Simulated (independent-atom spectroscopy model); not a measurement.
**X-ray reflectivity of In / SrTiO₃**

Calculated: specular X-ray reflectivity by Parratt recursion with Névot-Croce roughness and Henke factors; no beam divergence or background; θ is the grazing angle of incidence, not 2θ. Photon energy 17479.3 eV; layers from the top.

| layer | density (g/cm³) | thickness (nm) | roughness of its top (nm) |
| --- | --- | --- | --- |
| In | 6.94 | 4.03 | 0.37 |
| SrTiO₃ | 5.12 | substrate | 0.85 |

(θ (°), log₁₀ R): (0.100, -0.02), (0.150, -0.40), (0.200, -1.17), (0.250, -1.63), (0.300, -2.03), (0.350, -2.41), (0.400, -2.77), (0.450, -3.09), (0.500, -3.36), (0.550, -3.54), (0.600, -3.69), (0.650, -3.82), (0.700, -3.97), (0.750, -4.13), (0.800, -4.29), (0.850, -4.46), (0.900, -4.63), (0.950, -4.79), (1.000, -4.93), (1.050, -5.07), (1.100, -5.21), (1.150, -5.35), (1.200, -5.49), (1.250, -5.63), (1.300, -5.77), (1.350, -5.92), (1.400, -6.06), (1.450, -6.20), (1.500, -6.34), (1.550, -6.49), (1.600, -6.63), (1.650, -6.78), (1.700, -6.92), (1.750, -7.07), (1.800, -7.22), (1.850, -7.37), (1.900, -7.53), (1.950, -7.68), (2.000, -7.84), (2.050, -8.00)

The reflectivity stays below one half from 0.15° on. Away from its ends the grid shows no minima deeper than 0.02 in log₁₀ R, and log₁₀ R is -8.0 at 2.05°.
